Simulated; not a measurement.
Here is the system:

RuPtN₂:
```cif
data_N2PtRu
_chemical_formula_sum 'Ru1 Pt1 N2'
_space_group_name_H-M_alt 'P 1'
_space_group_IT_number 1
_cell_length_a 6.62466
_cell_length_b 6.62466
_cell_length_c 6.62466
_cell_angle_alpha 24.822
_cell_angle_beta 24.822
_cell_angle_gamma 24.822
loop_
_space_group_symop_operation_xyz
  'x, y, z'
loop_
_atom_site_label
_atom_site_type_symbol
_atom_site_fract_x
_atom_site_fract_y
_atom_site_fract_z
_atom_site_occupancy
Ru1 Ru 0.50000 0.50000 0.50000 1
Pt1 Pt 0.00000 0.00000 0.00000 1
N1 N 0.89774 0.89774 0.89774 1
N2 N 0.10226 0.10226 0.10226 1
```

This is the PBE-relaxed structure.

Problem. All from PBE (plane waves, PAW), unless another level is named. Estimate the electronic character.

Solution. metallic (no gap).

Problem. Predict the density of states at the Fermi level.

Solution. 0.99 states/eV per atom (mean over ±0.08 eV).

Problem. What about the formation energy from the elements (no fitted shifts)?

Solution. 0.44 eV/atom.

Space group R-3m. The start of the workflow was typed in or built on a structure type; neither database checked (COD, Materials Project) lists it. Whether it is the stable phase at ambient conditions was not checked. The cell was relaxed with PBE under the symmetry of its start; its stability against distortions is not shown here. The workflow began spin-polarised and lost its moments. Its formation energy is positive at this level, so the cell may be metastable or incomplete. The references are the lowest solids computed at this level, not always the standard phases (solids in place of the gases). Scalar-relativistic: spin–orbit coupling is off unless named, which matters more the heavier the elements.

Potentials: the earlier of the program's two PAW sets.
